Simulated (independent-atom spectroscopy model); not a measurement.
# Data sheet for Er₂Mo₂C₃ from an independent-atom model

Density 9.298 g/cm³ (from a cell in the Crystallography Open Database); formula mass 562 g/mol; mass fractions Er 59.5 %, Mo 34.1 %, C 6.4 %.

**X-ray fluorescence.** Simulated primary fluorescence of a thick homogeneous sample (Sherman equation, xraylib cascade cross sections); no secondary enhancement or detector response. Only a fixed set of main lines is modelled (Kα, Kβ; from Sc Lℓ, Lη, Lα, Lβ1-4,6,15, Lγ1-3; from Gd Mα and Mβ, which are rough), and Siegbahn partners within 80 eV are merged at their weighted mean. Lines under 1 keV or 0.3 % are left out.

Conditions: 40 keV photons, incidence 45°, take-off 45° from the surface.

| energy (keV) | assignment | relative intensity | depth (μm) |
| --- | --- | --- | --- |
| 6.944 | Er Lα1,2 | 5.2 | 3.8 |
| 7.745 | Er Lβ4 | 1.5 | 4.9 |
| 7.811 | Er Lβ1 | 4.6 | 5.0 |
| 7.939 | Er Lβ3 | 2.2 | 5.3 |
| 8.189 | Er Lβ2,15 | 1.3 | 5.7 |
| 9.088 | Er Lγ1 | 0.62 | 3.9 |
| 9.412 | Er Lγ2,3 | 0.57 | 3.3 |
| 17.374 | Mo Kα2 | 51.7 | 13 |
| 17.479 | Mo Kα1 | 100.0 | 13 |
| 19.601 | Mo Kβ1,3 | 32.8 | 16 |
| 19.965 | Mo Kβ2 | 5.1 | 17 |

The depth is the 1/e sampling depth of each line in this geometry.

**Electron-excited X-ray lines.** Line intensities are computed for a thin foil, without absorption or detector efficiency. Only a fixed set of main lines is modelled (Kα, Kβ; from Sc Lℓ, Lη, Lα, Lβ1-4,6,15, Lγ1-3; from Gd Mα and Mβ, which are rough), and Siegbahn partners within 80 eV are merged at their weighted mean. Lines under 0.5 % are left out.

Conditions: 200 keV beam, spectrum up to 40 keV.

```
energy (keV)  assignment  relative intensity
       0.277     C Kα1,2                49.4
       1.405    Er Mα1,2               100.0
       1.449       Er Mβ                34.2
       2.016       Mo Lℓ                 3.5
       2.120       Mo Lη                 1.0
       2.293    Mo Lα1,2                92.2
       2.395      Mo Lβ1                33.2
       2.458      Mo Lβ6                0.60
       2.467    Mo Lβ3,4                 7.3
       2.518   Mo Lβ2,15                 3.1
       2.623      Mo Lγ1                 1.1
       2.831    Mo Lγ2,3                 1.2
       6.151       Er Lℓ                 3.5
       6.944    Er Lα1,2                81.8
       7.058       Er Lη                0.96
       7.745      Er Lβ4                 6.8
       7.811      Er Lβ1                35.8
       7.909      Er Lβ6                0.83
       7.939      Er Lβ3                 9.3
       8.189   Er Lβ2,15                13.9
       9.088      Er Lγ1                 6.3
       9.412    Er Lγ2,3                 4.0
      17.374      Mo Kα2                13.9
      17.479      Mo Kα1                26.6
      19.601    Mo Kβ1,3                 6.8
      19.965      Mo Kβ2                 1.0
```

**X-ray optical constants.** Computed refractive index n = 1 − δ + iβ (Henke tables, independent atoms, no near-edge structure). The attenuation length counts photoabsorption alone, and no critical angle is given where β exceeds 0.3 δ.

| hν (eV) | δ | β | attenuation length (μm) | critical angle (°) |
| --- | --- | --- | --- | --- |
| 69.8 | 9.774e-02 | 4.449e-02 | 0.0318 | – |
| 85.5 | 6.119e-02 | 2.417e-02 | 0.0477 | – |
| 524 | 3.354e-03 | 2.194e-03 | 0.0858 | – |
| 769 | 1.874e-03 | 7.578e-04 | 0.169 | – |
| 929.7 | 1.316e-03 | 4.233e-04 | 0.251 | – |
| 1253.6 | 6.777e-04 | 1.650e-04 | 0.477 | 2.11 |
| 4510.8 | 7.746e-05 | 1.173e-05 | 1.86 | 0.713 |
| 12398.4 | 1.043e-05 | 9.087e-07 | 8.76 | 0.262 |
| 17479.3 | 5.265e-06 | 2.600e-07 | 21.7 | 0.186 |

The total electron density is 2.37 per Å³.
